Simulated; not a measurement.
**Is this TaAl stable against decomposition?**

Theory: DFT PBE, scalar-relativistic, plane waves, PAW. All cells share a 420 eV cutoff and Γ-centred k meshes spaced about 0.3 Å⁻¹ or finer (0.25 for metals, 2π included). No spin polarisation.

Formation energies are uncorrected and refer to the elements' standard structures at the same level.

These are static total energies at zero pressure. These runs have no spin–orbit coupling, which can matter for Ta.

The competitors are the elements and 2 reference phases of this chemical system (from databases or known types: Ta2Al, TaAl3), relaxed at the same level; other known phases may be missing.

The candidate was reached from: ZnFe type (P4/mmm).

```xyz
2
Lattice="2.8327 0.0000 0.0000 0.0000 2.8327 0.0000 0.0000 0.0000 4.1898" Properties=species:S:1:pos:R:3 pbc="T T T"
Ta    1.4163    1.4163    2.0949
Al    0.0000    0.0000    0.0000
```

The lowest competing mixture at this composition:

```
phase         space group             source  share of atoms  ΔE_f (eV/atom)
TaAl3    I4/mmm (No. 139)                COD          0.4000          -0.314
Ta2Al  P4_2/mnm (No. 136)  Materials Project          0.6000          -0.249
```

Task: What are the hull's energy here, the candidate's formation energy and its margin?

Result: The hull lies at -0.275 eV/atom, the weighted sum of the last column. The candidate has -0.225 eV/atom, which is 50 meV/atom above it. The candidate matches no cell in the subsets of the Crystallography Open Database and the Materials Project at hand. It is metastable at best. Phonons aren't part of this comparison. It has the CuAu (L1_0) type.
